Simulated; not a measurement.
NiSb2Te4:
```yaml
crystal:
  lattice:
    - [4.15671, 0.00000, 0.00000]
    - [-2.07835, 3.59981, 0.00000]
    - [0.00000, 0.00000, 47.00000]
  atoms:
    - { symbol: Te, position: [0.00000, 0.00000, 0.61001] }
    - { symbol: Sb, position: [0.66667, 0.33333, 0.42650] }
    - { symbol: Te, position: [0.66667, 0.33333, 0.52914] }
    - { symbol: Sb, position: [0.33333, 0.66667, 0.57350] }
    - { symbol: Te, position: [0.33333, 0.66667, 0.47086] }
    - { symbol: Ni, position: [0.00000, 0.00000, 0.50000] }
    - { symbol: Te, position: [0.00000, 0.00000, 0.38999] }
```
The run is spin-polarised; directions of the spins, atom by atom: 0 0 0 0 0 ↑ 0.
Free-standing layer in the xy plane with vacuum along z and no interaction between images.

Relaxed with r²SCAN+D4.

Task: All from r²SCAN+D4 in a plane-wave PAW code, unless another level is named. Give the ionisation potential (Kohn–Sham).

Result: 4.35 eV.

Task: What about the valence-band maximum?

Result: on the K–Γ line, 55 % of the way from K.

Task: Give the conduction-band minimum.

Result: off the standard path, at k = (-0.089, 0.466, 0.000).

Task: What about the band gap?

Result: 0.22 eV (indirect).

Space group P-3m1 (MnBi2Te4-type). The layer was typed in or built on a layer type; whether it exists free-standing was not checked. The r²SCAN+D4 relaxation kept the symmetry of its start; whether a distortion lowers the energy is not shown. Spin order of the final state: ferromagnetic, the only order run, not a proven ground state. The cell computed holds one magnetic atom, so no antiferromagnetic order was within reach. Other orbital occupations within this spin state were not tried. No Hubbard U is applied. Spin–orbit coupling is left out wherever it is not named.

Potentials: the later of the program's two PAW sets.
